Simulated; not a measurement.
The relaxed structure here is a generated cell of TiSi2: the first start was made by placing the elements on the sites of a structure type, and the end was not matched to a known phase here, so it may be hypothetical. Known forms of TiSi2 include space group No. 63, 70.

One stationary structure of TiSi₂. Method: PBEsol (plane waves to 420 eV, PAW, scalar-relativistic).

```cif
data_Si4Ti2
_chemical_formula_sum 'Ti2 Si4'
_space_group_name_H-M_alt 'P 1'
_space_group_IT_number 1
_cell_length_a 6.50096
_cell_length_b 6.50096
_cell_length_c 6.50096
_cell_angle_alpha 37.505
_cell_angle_beta 37.505
_cell_angle_gamma 37.505
loop_
_space_group_symop_operation_xyz
  'x, y, z'
loop_
_atom_site_label
_atom_site_type_symbol
_atom_site_fract_x
_atom_site_fract_y
_atom_site_fract_z
_atom_site_occupancy
Ti1 Ti 0.71826 0.71826 0.71826 1
Ti2 Ti 0.28174 0.28174 0.28174 1
Si1 Si 0.13623 0.13623 0.13623 1
Si2 Si 0.57264 0.57264 0.57264 1
Si3 Si 0.86377 0.86377 0.86377 1
Si4 Si 0.42736 0.42736 0.42736 1
```

Task: Determine the symmetry and give the standard cell with its independent sites.

Result: Space group R-3m, hexagonal axes (No. 166); a = 4.180 Å, b = 4.180 Å, c = 18.109 Å, α = 90.00°, β = 90.00°, γ = 120.00°

```csv
atom,site,symmetry,x,y,z
Ti,6c,3m,0.0000,0.0000,0.2817
Si,6c,3m,0.0000,0.0000,0.1362
Si,6c,3m,0.0000,0.0000,0.4274
```

Task: Give the shortest distances between elements (the closest pairs, up to four, under 3.6 Å).

Result: Si–Si 2.53 Å; Si–Ti 2.53 Å; Ti–Ti 3.05 Å.

```json
{
  "volume_per_atom": "15.22 Å³",
  "band_gap": "no gap (metallic)",
  "Density of states at the Fermi level": "about 0.67 states/eV/atom (0.05 eV Fermi–Dirac broadening, 13×13×13 k-mesh)"
}
```

No spin polarisation in the result.

The run could not lose the symmetry of its start: the end is stationary, and may be a saddle point rather than a minimum.

It was reached from a disturbed copy of a Fm-3m (No. 225) cell (fluorite type), against which it lies -0.23 eV/atom.
